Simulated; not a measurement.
Input file for the program:

Input:
```yaml
crystal:
  lattice:
    - [4.2347882113, 0.0, 0.0]
    - [-2.1173941056, 3.6674341706, 0.0]
    - [0.0, 0.0, 7.3473091433]
  atoms:
    - { symbol: In, position: [0.0, 0.0, 0.0] }
    - { symbol: In, position: [0.0, 0.0, 0.5] }
    - { symbol: Sb, position: [0.3333333333, 0.6666666667, 0.25] }
    - { symbol: Sb, position: [0.6666666667, 0.3333333333, 0.75] }
kpoints:
  mp_grid: { grid: [11, 11, 6] }
  band_path:
    path:
      - [[0.0, 0.0, 0.0], [0.5, 0.0, 0.0], [0.3333333333, 0.3333333333, 0.0], [0.0, 0.0, 0.0], [0.0, 0.0, 0.5], [0.5, 0.0, 0.5], [0.3333333333, 0.3333333333, 0.5], [0.0, 0.0, 0.5]]  # Γ-M-K-Γ-A-L-H-A
      - [[0.5, 0.0, 0.5], [0.5, 0.0, 0.0]]  # L-M
      - [[0.3333333333, 0.3333333333, 0.5], [0.3333333333, 0.3333333333, 0.0]]  # H-K
    npoints: 12
hamiltonian:
  xc: r2scan
  pseudopotentials: { paw: { folder: ./paw }, kind: paw }
scf:
  n_extra_bands: 8
  convergence: { dr2_threshold: 0.0000000001 }
  occupations: { method: gaussian, width: 0.05 }
checkpoint: { write: metal.run }
output:
  forces: true
  stress: true
  eigenvalues: true
  cutoff_correction: 700 eV
  dos:
    e_range: [-15.0, 12.0]
    de: 0.05
    nscf_kmesh: { grid: [17, 17, 9] }
    projected: { site_lists: { cell: [In, Sb] } }
```

Output (shortened):

```
Pseudopotential: In, paw, valence charge 13
Pseudopotential: Sb, paw, valence charge 15
Functional definition: r2SCAN
Crystal: 4 atoms, lattice volume = 114.110 Å³
Basis set: ecut = 500 eV, 2901 PW (Γ), exchange–correlation on 128×128×216 points (64 copies of the dense FFT grid, shifted against one another)
Bands: 36, of which v1, the nominal top of the filled ones, is band 28 counted from 1 (27 counted from 0)
Symmetry: 24 space group operations
Space group: P63/mmc (ITA 194), of the structure as read, at distance tolerance 4.9e-5 Å
k-points: 64 of 726
iter 1 solved again at ethr=5.19e-4 eV; its pass at ethr=3.10e-3 eV (dr2=2.91e-1 eV) is discarded
SCF iter   1: F=—  HF=-24222.087961 eV  |F-HF|=—  |Δ(HF+E_count)|=         —  Δρ=1.97e-2  dr2=2.97e-1  dr2_τ=8.22e-3  ethr=5.19e-4  ⟨swp⟩=1.8  Hψ=13461  notcnv=0
preconditioner: auto → Kerker (q_TF=auto, 2.423 Å⁻¹)
SCF iter   2: F=—  HF=-24222.189763 eV  |F-HF|=—  |Δ(HF+E_count)|=   1.02e-1  Δρ=1.26e-2  dr2=1.20e-1  dr2_τ=1.63e-3  ethr=5.19e-4  ⟨swp⟩=3.0  Hψ=4233  notcnv=0
SCF iter   3: F=—  HF=-24222.225738 eV  |F-HF|=—  |Δ(HF+E_count)|=   3.60e-2  Δρ=2.11e-3  dr2=6.17e-3  dr2_τ=7.43e-5  ethr=2.14e-4  ⟨swp⟩=2.8  Hψ=3906  notcnv=0
SCF iter   4: F=—  HF=-24222.227852 eV  |F-HF|=—  |Δ(HF+E_count)|=   2.11e-3  Δρ=7.40e-4  dr2=1.10e-3  dr2_τ=4.39e-6  ethr=1.10e-5  ⟨swp⟩=2.6  Hψ=4147  notcnv=0
SCF iter   5: F=—  HF=-24222.228072 eV  |F-HF|=—  |Δ(HF+E_count)|=   2.20e-4  Δρ=2.20e-4  dr2=1.14e-4  dr2_τ=8.19e-7  ethr=1.97e-6  ⟨swp⟩=2.0  Hψ=2812  notcnv=0
SCF iter   6: F=—  HF=-24222.228088 eV  |F-HF|=—  |Δ(HF+E_count)|=   1.55e-5  Δρ=7.89e-5  dr2=6.60e-6  dr2_τ=2.14e-7  ethr=2.03e-7  ⟨swp⟩=2.0  Hψ=2815  notcnv=0
SCF iter   7: F=—  HF=-24222.228096 eV  |F-HF|=—  |Δ(HF+E_count)|=   7.83e-6  Δρ=2.20e-5  dr2=1.01e-6  dr2_τ=3.96e-9  ethr=1.18e-8  ⟨swp⟩=2.0  Hψ=3443  notcnv=0
SCF iter   8: F=—  HF=-24222.228093 eV  |F-HF|=—  |Δ(HF+E_count)|=   2.51e-6  Δρ=7.51e-6  dr2=1.18e-7  dr2_τ=7.58e-10  ethr=1.80e-9  ⟨swp⟩=2.0  Hψ=3281  notcnv=0
SCF iter  11: F=-24222.228093 eV  HF=-24222.228093 eV  |F-HF|=1.46e-11  |Δ(HF+E_count)|=  1.02e-10  Δρ=7.28e-8  dr2=8.15e-12  dr2_τ=6.59e-13  ethr=1.00e-12  ⟨swp⟩=5.1  Hψ=7666  notcnv=0
the search or the solves at the SCF's close seem to have found levels that the self-consistency loop had missed (the run counts 2) …
SCF 1 converged in 11 iterations: F = -24222.228093 eV  dr2 = 8.15e-12
NSCF: frozen V_eff on 111 k-points
NSCF: frozen V_eff on 165 k-points
SCF converged after 11 iterations
Free energy (F): -24222.228093 eV
Harris-Foulkes:  -24222.228093 eV  (|F-HF|=1.46e-11)
Internal energy: -24222.225250 eV  (E = F + TS)
E sigma→0 (E₀):  -24222.226672 eV
Entropy (-TS):   -0.002843 eV (-0.711 meV/atom)
Estimated correction to a cutoff of 700 eV: -0.001559 eV
Fermi energy:    9.551988 eV
--- Per-component energies (eV) ---
  E_band       = -425.189228
  E_kinetic    = 758.532169
  E_local      = -5305.735663  (includes V_loc(G=0)·N_el)
  E_nonlocal   = 1435.316505
  E_hartree    = 2176.812559
  E_xc         = -444.197383
  E_vxc        = -379.298482  (∫ρ·V_xc dr)
  E_paw        = -17603.793060  (= ΣΔE_a)
  E_vpaw       = -1311.991713  (= ΣTr[D̂ρ^β])
  E_aug_tail   = -0.000068  (compensation charges beyond the density's cutoff)
  E_vtau       = 24.362899  (kinetic-family band-sum trace: ∫τ·v_τ [+ j·A + Jᵃ·Aᵃ] dr)
  E_ewald      = -5242.103523
  E_core_change = 2.943213  (= ΣΔE_core)
  E_smearing   = -0.002843  (= −TS)
  E_closure    = 0.000000  (closes the sum)
  Σ components = -24222.228093   (vs F -24222.228093, Δ=0.00e0)
  [band-id]    e_kinetic+e_local+e_nonlocal+2·e_hartree+e_vxc+e_vpaw+e_augmentation_tail+e_vtau = -425.189235   (vs E_band -425.189228, Δ=-6.84e-6)
--- Forces (eV/Å), atoms counted from 1 ---
  atom   1  In     0.00000000     0.00000000     0.00000000
  atom   2  In     0.00000000     0.00000000     0.00000000
  atom   3  Sb     0.00000000     0.00000000     0.00000000
  atom   4  Sb     0.00000000     0.00000000     0.00000000
  max |Σ_I F_I| component: 1.85e-17 eV/Å
--- Stress (GPa, compression-positive) ---
       -0.004030       0.000000       0.000000
        0.000000      -0.004030       0.000000
        0.000000       0.000000      -0.004773
  P = ⅓ Tr σ = -0.0043 GPa (-0.043 kbar)
--- Band table (eV; the first three rows and the last of 64) ---
  k-point 0: bands = ["-19.8061", "-19.8061", "-19.8059", "-19.8059", "-19.8056", "-19.8056", "-19.8020", "-19.8020", "-19.7949", "-19.7929", "-5.5234", "-5.5133", "-5.5133", "-5.4552", "-5.4552", "-5.4375", "-5.4375", "-5.4069", "-5.4069", "-5.3831", …
  k-point 1: bands = ["-19.8061", "-19.8061", "-19.8059", "-19.8059", "-19.8054", "-19.8054", "-19.8023", "-19.8023", "-19.7948", "-19.7930", "-5.5138", "-5.5090", "-5.5090", "-5.4584", "-5.4584", "-5.4359", "-5.4359", "-5.4097", "-5.4097", "-5.3923", …
  k-point 2: bands = ["-19.8061", "-19.8061", "-19.8059", "-19.8059", "-19.8048", "-19.8048", "-19.8029", "-19.8029", "-19.7944", "-19.7934", "-5.4975", "-5.4975", "-5.4878", "-5.4680", "-5.4680", "-5.4313", "-5.4313", "-5.4176", "-5.4164", "-5.4164", …
  k-point 63: bands = ["-19.8061", "-19.8061", "-19.8055", "-19.8055", "-19.8031", "-19.8031", "-19.8012", "-19.8012", "-19.7899", "-19.7899", "-5.5463", "-5.5463", "-5.4988", "-5.4988", "-5.4276", "-5.4276", "-5.4198", "-5.4198", "-5.4102", "-5.4102", …
```

Cost: roughly 90 core-seconds on shared cores.

Space group P6_3/mmc (NiAs type). The start of the workflow was typed in or built on a structure type; neither database checked (COD, Materials Project) lists it. It is not the phase usual at ambient conditions (space group No. 216). Symmetry was held in the r²SCAN relaxation; whether a distortion lowers the energy is not shown. Scalar-relativistic: spin–orbit coupling is off unless named, which matters more the heavier the elements.

Potentials: the earlier of the program's two PAW sets. The files were generated under PBE; for other functionals the program regenerates the frozen cores, and for LDA and PBEsol the local potential too.

The program is a plane-wave DFT code.
